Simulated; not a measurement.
According to PBEsol (plane waves, PAW), CeB$_{6}$ in the cubic phase (Pm-3m; Ce on 1b, B on 6e) relaxes to a = 4.090 Å. Its formation energy from the elements is -497 meV/atom, with no fitted shifts.

Electronic character: metallic (no gap). The magnetic state found is ferromagnetic. The net moment is 0.09 μB per atom.

The first step of the workflow began from a Materials Project structure, measured or hypothetical; the Crystallography Open Database files this formula in space group No. 221, but the cells were not matched. Whether it is the stable phase at ambient conditions was not checked. The cell was relaxed with PBEsol under the symmetry of its start; its stability against distortions is not shown here. The final state is ferromagnetic, chosen from 4 collinear starts compared on coarse meshes (ties went to the first, and starts can fall back to one state), not a proven ground state. Caveat: open 4f shells can settle in a state that is not the lowest. No Hubbard U is applied. The references are the lowest solids computed at this level, not always the standard phases. Scalar-relativistic: spin–orbit coupling is off unless named, which matters more the heavier the elements.

Potentials: the later of the program's two PAW sets.
